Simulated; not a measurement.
BeS:
```cif
data_Be3S3
_chemical_formula_sum 'Be3 S3'
_space_group_name_H-M_alt 'P 1'
_space_group_IT_number 1
_cell_length_a 3.42332
_cell_length_b 3.42332
_cell_length_c 7.74601
_cell_angle_alpha 90.000
_cell_angle_beta 90.000
_cell_angle_gamma 120.000
loop_
_space_group_symop_operation_xyz
  'x, y, z'
loop_
_atom_site_label
_atom_site_type_symbol
_atom_site_fract_x
_atom_site_fract_y
_atom_site_fract_z
_atom_site_occupancy
Be1 Be 0.00000 0.50000 0.33333 1
Be2 Be 0.50000 0.50000 0.66667 1
Be3 Be 0.50000 0.00000 0.00000 1
S1 S 0.00000 0.50000 0.83333 1
S2 S 0.50000 0.50000 0.16667 1
S3 S 0.50000 0.00000 0.50000 1
```

Relaxed with PBEsol. The unnamed program at the PBEsol level (PAW) gives a gap of 2.48 eV.

Q: What gap does HSE06 give on the same cell (PAW)?

A: 3.52 eV, 1.05 eV more. The hybrid was solved on a coarser mesh and at special points; its gap is the smallest among all of these.

```tsv
k	v1 PBEsol	c1 PBEsol	v1 HSE06	c1 HSE06
Γ	0.00	3.91	___	___
A	-0.39	3.38	___	___
K	-1.75	3.96	___	___
H	-1.30	4.34	___	___
M	-1.69	2.49	-1.88	3.53
L	-1.34	3.06	-1.41	4.11
```

Q: Top valence (v1) and lowest conduction level (c1) in eV from each method's valence maximum (which need not be a listed point): supply the withheld HSE06 values.

A: 
- H, v1 HSE06: -1.34
- H, c1 HSE06: 5.44
- Γ, v1 HSE06: 0.00
- Γ, c1 HSE06: 5.06
- K, v1 HSE06: -1.89
- K, c1 HSE06: 5.08
- A, v1 HSE06: -0.39
- A, c1 HSE06: 4.50

Cost on shared cores: the PBEsol run (SCF on a 9×9×4 mesh, then bands and DOS) around 30 core-seconds (rough), the HSE06 run (SCF on 6×6×2, then a few points) around 60 core-seconds (rough); the tasks are unlike.

Space group P6_422. The start of the workflow was typed in or built on a structure type; neither database checked (COD, Materials Project) lists it. COD files the formula under space group No. 216, so this cell is another polymorph or a model. Whether it is the stable phase at ambient conditions was not checked. The cell was relaxed with PBEsol under the symmetry of its start; phonons on a q-mesh show no instability.

Potentials: the earlier of the program's two PAW sets. The files were generated under PBE; for other functionals the program regenerates the frozen cores, and for LDA and PBEsol the local potential too.
